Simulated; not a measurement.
Q: Top zone-centre frequency (without the LO–TO term) from PBE minus that from r²SCAN (% of the latter), each on its own relaxed cell (plane waves, PAW; no spin–orbit coupling, no Hubbard U), over 13 phases of the class «crystals with elements from indium on»: what sign and size do you expect?

A: Median -6 %; all lie between -13 and 0 %, so PBE is the softer or level with r²SCAN.

Some cases that may be named, with their rank among the 13 from the lowest: KI, rock salt -13 % (rank 1); BaTe, rock salt -6 % (rank 6); PbF2, fluorite -6 % (rank 7); CeO2, fluorite -4 % (rank 11); BeTe, zinc blende 0 % (rank 13).

The phases are those computed here (of each formula those with measured values and the lowest at some level), not a balanced benchmark, and neither functional is the truth. Pairs that end in unlike spin orders or unlike minima (c/a over 6 % apart, 30 % for weakly bound crystals), magnets with 4f shells, solids of gases and phases set aside for tests are left out, and so are metals.

CeO2 has a formally empty 4f shell, so its non-magnetic state is the expected one. Began spin-polarised and lost the moments: CeO2, fluorite with PBE; CeO2, fluorite with r²SCAN. All cells were relaxed under the symmetry of their starts (and spin orders); stability against distortions was not tested throughout. No Hubbard U is applied. Scalar-relativistic: spin–orbit coupling is off unless named, which matters more the heavier the elements.

Potentials: the later of the program's two PAW sets.

The program is a plane-wave DFT code.
